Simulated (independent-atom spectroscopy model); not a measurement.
**Ion backscattering of Hf₉Re₄S**

Material: Hf₉Re₄S, density 14.574 g/cm³ (from a DFT-relaxed cell). Simulated ion backscattering from a thin film (Rutherford cross sections with L'Ecuyer screening, mean atomic weights, no energy loss or resonances); ideal resolution, and atoms about as light as the ion give no peak.

Conditions: 2.3 MeV ⁴He ions, scattering angle 150°.

```csv
energy (keV),assignment,relative intensity,kinematic factor,cross section (b/sr)
1440,S,0.54,0.6259,0.280
2115,Hf,100.0,0.9197,5.75
2123,Re,48.2,0.9229,6.24
```
